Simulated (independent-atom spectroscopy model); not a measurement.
Simulated ion backscattering from a thin film (Rutherford cross sections with L'Ecuyer screening, mean atomic weights, no energy loss or resonances); ideal resolution, and atoms about as light as the ion give no peak. Conditions: 2.3 MeV ⁴He ions, scattering angle 150°.

Q: Which composition gives this spectrum?

```csv
energy (keV),relative intensity
1416,19.1
1759,100.0
2067,83.0
```

In this model the signal per atom, relative to the largest, is 0.0656 for the peak at 1416, 0.201 for the peak at 1759, 1.00 for the peak at 2067.

A. CeFe₂P₂
B. Ce₂Fe₁₀P₉
C. CeFe₄P₁₂
D. Ce₂Fe₁₂P₇

A: D. Assignments: 1416 P, 1759 Fe, 2067 Ce. Intensity over signal per atom gives P 19.1/0.0656 ≈ 290, Fe 100.0/0.201 ≈ 500, Ce 83.0/1.00 ≈ 83, in the ratio 7 : 12 : 2.
